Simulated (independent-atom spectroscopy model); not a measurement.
BaB₆: electron backscattering and penetration

Material: BaB₆, density 4.319 g/cm³ (from a cell in the Crystallography Open Database). Simulated by single-scattering Monte Carlo in a thick homogeneous target (6000 tracks per energy, so values carry statistical noise): Dirac partial-wave elastic cross sections of free atoms and continuous slowing down by the Joy-Luo formula, without straggling or secondary electrons. Tracks are followed down to 3 % of the beam energy or 100 eV, whichever is larger.

Input settings:

```yaml
task: "sem"
elements: ["Ba", "B"]
counts: [1, 6]
density: 4.319   # g/cm^3
beam_energy: [3, 5, 20]   # keV
tilt: 70   # deg
```

Beam tilt 70° from the normal.

```csv
beam (keV),backscatter coefficient,mean exit energy / beam energy,depth holding 99 % of tracks (nm),median deposition depth (nm),radius holding 90 % of exits (nm)
3,0.53,0.74,91,19,61
5,0.54,0.77,200,44,130
20,0.59,0.82,1900,470,1100
```

Run: 0.71 s of CPU time on 1 thread of Intel(R) Xeon(R) Processor @ 2.60GHz (shared host), peak memory 0.87 GiB.
